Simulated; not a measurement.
An input:

Input:
```yaml
crystal:
  lattice:
    - [3.2742094332, 0.0, 0.0]
    - [-1.6371047166, 2.8355485464, 0.0]
    - [0.0, 0.0, 36.0]
  periodic: [true, true, false]
  atoms:
    - { symbol: O, position: [0.3333333333, 0.6666666667, 0.4357323991] }
    - { symbol: Hf, position: [0.6666666667, 0.3333333333, 0.4616939456] }
    - { symbol: C, position: [0.0, 0.0, 0.5] }
    - { symbol: Hf, position: [0.3333333333, 0.6666666667, 0.5383060544] }
    - { symbol: O, position: [0.6666666667, 0.3333333333, 0.5642676009] }
kpoints:
  mp_grid: { grid: [12, 12, 1] }
basis: { xc_grid: 2 }
hamiltonian:
  xc: pbe
  pseudopotentials: { paw: { folder: ./paw }, kind: paw }
scf:
  occupations: { method: gaussian, width: 0.01 }
relax:
  f_tol: 0.002
  max_steps: 80
  cell: { stress_2d_tol: 0.01 }
output:
  eigenvalues: true
```

Q: How many symmetry operations and irreducible k-points will the run report?

A: 12 operations, 19 of 144 k-points.

Q: With a cutoff of 420 eV, how many plane waves at Γ?

A: 6661.

It took about 70 core-seconds (a rough figure) on shared server cores.

Space group P-3m1 (M2XT2 MXene (fcc sites)-type). The layer was typed in or built on a layer type; whether it exists free-standing was not checked. The cell was relaxed with PBE under the symmetry of its start; its stability against distortions is not shown here. No spin polarisation was allowed. Scalar-relativistic: spin–orbit coupling is off unless named, which matters more the heavier the elements.

Potentials: the earlier of the program's two PAW sets.

The program is a plane-wave DFT code.
